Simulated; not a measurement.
# Structures of Hf₂Pb: which is lowest?

Plane-wave DFT with scalar-relativistic PAW potentials, cutoff 500 eV, Γ-centred meshes chosen by cell and gap, Gaussian smearing with energies taken to zero width. Every cell was relaxed (cell and atoms) in a run of its own, within the symmetry of its start. Functional: r2SCAN.

Relaxed structures (starts from databases or built by putting these elements on another compound's sites):
A. I4/mcm, 6 atoms in the computed cell, a = 6.934 Å, c = 5.745 Å; sites (symmetry × multiplicity) Hf m.2m × 8, Pb 422 × 4; start: built
B. P6_3/mmc, 6 atoms in the computed cell, a = 5.075 Å, c = 5.959 Å; sites (symmetry × multiplicity) Hf -3m. × 2 + -6m2 × 2, Pb -6m2 × 2; start: built

**Question.** Rank them by energy. Could pressure change the order?

**Answer.**
| structure | group | E − E(lowest) (meV/atom) | V (Å³/atom) | gap on mesh (eV) |
| --- | --- | --- | --- | --- |
| B | P6_3/mmc | 0.0 | 22.16 | 0.00 |
| A | I4/mcm | 15.0 | 23.02 | 0.00 |

B is lowest, 15 meV/atom under A. The lowest is also the densest of these, so pressure wouldn't bring one of the others in at first order. Other structures may lie lower than all of these, and vibrations aren't counted.

Spin-orbit coupling is left out, which matters for the bands of heavy elements. For Tl, Pb and Bi spin-orbit coupling shifts energies too.

Timing: of two timed runs behind this (r2SCAN cell relaxation; inputs of 6 atoms), the shorter needed 6.5 min of wall time and the longer 9.3 min, on one thread of Intel Xeon Platinum 8259CL (Skylake/Cascade Lake) or Intel Xeon at 2.5 GHz (Skylake/Cascade Lake). The hosts were shared with other jobs. The program was a development build.
